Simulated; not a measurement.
The relaxed structure here is a generated cell of Te2Mo: the first start was made by placing the elements on the sites of a structure type, and the end was not matched to a known phase here, so it may be hypothetical. Known forms of Te2Mo include space group No. 194.

The end point of a relaxation of Te2Mo. Space group P6₂22 (No. 180), AFLOW prototype AB2_hP9_180_d_j (C40, as in CrSi2). All values below come from PBE (plane waves to 420 eV, PAW, scalar-relativistic).

```cif
data_Mo3Te6
_chemical_formula_sum 'Mo3 Te6'
_space_group_name_H-M_alt 'P6222'
_space_group_IT_number 180
_space_group_name_Hall 'P 62 2 (0 0 4)'
_cell_length_a 5.25008
_cell_length_b 5.25008
_cell_length_c 8.50198
_cell_angle_alpha 90.000
_cell_angle_beta 90.000
_cell_angle_gamma 120.000
loop_
_atom_site_label
_atom_site_type_symbol
_atom_site_symmetry_multiplicity
_atom_site_Wyckoff_symbol
_atom_site_fract_x
_atom_site_fract_y
_atom_site_fract_z
_atom_site_occupancy
Mo1 Mo 3 c 0.50000 0.00000 0.00000 1
Te1 Te 6 i 0.17267 0.34534 0.00000 1
```

```yaml
volume_per_atom: 22.55 Å³
band_gap: no gap (metallic)
Density of states at the Fermi level: about 1.1 states/eV/atom (0.05 eV Fermi–Dirac broadening, 10×10×6 k-mesh)
shortest_distances: Mo–Te 2.98 Å; Te–Te 2.98 Å
k-mesh: 10×10×6
```

Band energies at high-symmetry points (eV from the Fermi level; labels of this space group; no spin-orbit coupling), from −5 eV up to 1.6 eV:

```json
[
 {"point": "Γ", "energies": "-4.90 -4.90 -3.60 -3.19 -3.19 -2.97 -2.55 -2.55 -1.03 -1.00 -0.54 -0.54 0.06 0.06 0.13 0.19 0.36 0.36 1.09 1.14 1.14 1.20 1.38 1.38 1.39 1.56"},
 {"point": "M", "energies": "-4.29 -4.26 -3.17 -2.89 -2.70 -2.51 -2.28 -1.51 -1.21 -1.21 -1.05 -0.86 -0.69 -0.57 -0.28 -0.25 -0.15 0.27 0.33 0.40 0.56 1.59"},
 {"point": "K", "energies": "-4.95 -4.24 -4.24 -3.80 -3.80 -3.26 -3.26 -3.11 -3.05 -2.22 -2.22 -0.77 -0.55 -0.55 -0.30 -0.27 -0.04 -0.04 0.19 0.19 0.51 0.56 0.56 0.58 1.04 1.04 1.08"},
 {"point": "A", "energies": "-4.69 -3.49 -3.49 -3.00 -2.80 -2.80 -2.65 -2.65 -2.16 -1.31 -1.31 -1.06 0.05 0.14 0.25 0.25 0.39 0.39 0.93 1.19 1.22 1.22 1.32 1.32"},
 {"point": "L", "energies": "-4.79 -4.56 -3.37 -2.87 -2.84 -2.51 -2.27 -2.06 -1.63 -1.14 -0.88 -0.58 -0.49 -0.35 -0.35 -0.02 0.10 0.22 0.30 0.35 1.15 1.43"},
 {"point": "H", "energies": "-4.79 -4.79 -3.71 -3.71 -3.71 -3.58 -2.30 -2.30 -1.85 -1.69 -1.69 -1.16 -1.16 -0.20 0.09 0.09 0.18 0.18 0.20 0.56 0.66 0.88 0.88 1.12 1.12 1.18"}
]
```

In the relaxed cell each Te has two Te neighbours at 2.98 Å, so the Te atoms don't form separate pairs. The run was made without spin polarisation. A magnetic state may lie lower.

The run could not lose the symmetry of its start: the end is stationary, and may be a saddle point rather than a minimum.
